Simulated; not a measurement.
An input:

Input:
```yaml
crystal:
  lattice:
    - [2.9727144665, 0.0, 0.0]
    - [-1.4863572333, 2.5744462462, 0.0]
    - [0.0, 0.0, 41.0]
  periodic: [true, true, false]
  atoms:
    - { symbol: H, position: [0.0, 0.0, 0.4098619804] }
    - { symbol: O, position: [0.0, 0.0, 0.4339611295] }
    - { symbol: W, position: [0.6666666667, 0.3333333333, 0.4690484082] }
    - { symbol: C, position: [0.0, 0.0, 0.5] }
    - { symbol: W, position: [0.3333333333, 0.6666666667, 0.5309515918] }
    - { symbol: O, position: [0.0, 0.0, 0.5660388705] }
    - { symbol: H, position: [0.0, 0.0, 0.5901380196] }
kpoints:
  mp_grid: { grid: [24, 24, 1] }
basis: { xc_grid: 2 }
hamiltonian:
  xc: pbe
  pseudopotentials: { kind: paw }
scf:
  occupations: { method: gaussian, width: 0.05 }
relax:
  f_tol: 0.002
  max_steps: 80
  cell: { stress_2d_tol: 0.01 }
output:
  eigenvalues: true
```

**Question.** How many symmetry operations and irreducible k-points will the run report?

**Answer.** 12 operations, 61 of 576 k-points.

**Question.** With a cutoff of 420 eV, how many plane waves at Γ?

**Answer.** 6005.

It took around 6 core-minutes (rough) on shared server cores.

Space group P-3m1 (M2XT2 MXene (hcp sites)-type). The layer was typed in or built on a layer type; whether it exists free-standing was not checked. The cell was relaxed with PBE under the symmetry of its start; its stability against distortions is not shown here. The run is not spin-polarised. No Hubbard U is applied. Spin–orbit coupling is left out wherever it is not named.

Potentials: the later of the program's two PAW sets.

The program is a plane-wave DFT code.
